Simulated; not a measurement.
An input:

Input:
```yaml
crystal:
  lattice:
    - [0.0, 3.29056, 3.29056]
    - [3.29056, 0.0, 3.29056]
    - [3.29056, 3.29056, 0.0]
  atoms:
    - { symbol: Hf, position: [0.0, 0.0, 0.0] }
    - { symbol: Hf, position: [0.25, 0.25, 0.25] }
kpoints:
  mp_grid: { grid: [9, 9, 9] }
basis: { xc_grid: 2 }
hamiltonian:
  xc: pbe
  pseudopotentials: { kind: paw }
scf:
  occupations: { method: gaussian, width: 0.1 }
relax:
  f_tol: 0.02
  max_steps: 150
  cell: {}
output: { eigenvalues: true }
```

Task: How many symmetry operations and irreducible k-points will the run report?

Result: 48 operations, 35 of 729 k-points.

Task: With a cutoff of 420 eV, how many plane waves at Γ?

Result: 1411.

It took about 8 core-seconds (a rough figure) on shared server cores.

Space group Fd-3m (diamond). The start of the workflow was typed in or built on a structure type; neither database checked (COD, Materials Project) lists it. It is not the phase usual at ambient conditions (space group No. 194). The PBE relaxation kept the symmetry of its start; whether a distortion lowers the energy is not shown. No spin polarisation was allowed. Spin–orbit coupling is left out wherever it is not named.

Potentials: the later of the program's two PAW sets.

The program is a plane-wave DFT code.
